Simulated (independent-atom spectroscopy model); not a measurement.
**Ion backscattering of Rb₂TlSbF₆**

Material: Rb₂TlSbF₆, density 4.4 g/cm³ (from a DFT-relaxed cell). Simulated ion backscattering from a thin film (Rutherford cross sections with L'Ecuyer screening, mean atomic weights, no energy loss or resonances); ideal resolution, and atoms about as light as the ion give no peak.

Conditions: 0.2 MeV ¹H ions, scattering angle 170°.

```csv
energy (keV),assignment,relative intensity,kinematic factor,cross section (b/sr)
162.0,F,8.0,0.8100,2.64
190.9,Rb,44.3,0.9543,43.6
193.5,Sb,41.4,0.9677,81.6
196.1,Tl,100.0,0.9806,197
```

Question: How do the shares of the listed intensity compare with the atomic fractions?

Answer: Tl: 51.6 % of the intensity, 10.0 % of the atoms; Rb: 22.9 % of the intensity, 20.0 % of the atoms; Sb: 21.4 % of the intensity, 10.0 % of the atoms; F: 4.1 % of the intensity, 60.0 % of the atoms. The Rutherford cross section grows roughly as Z².
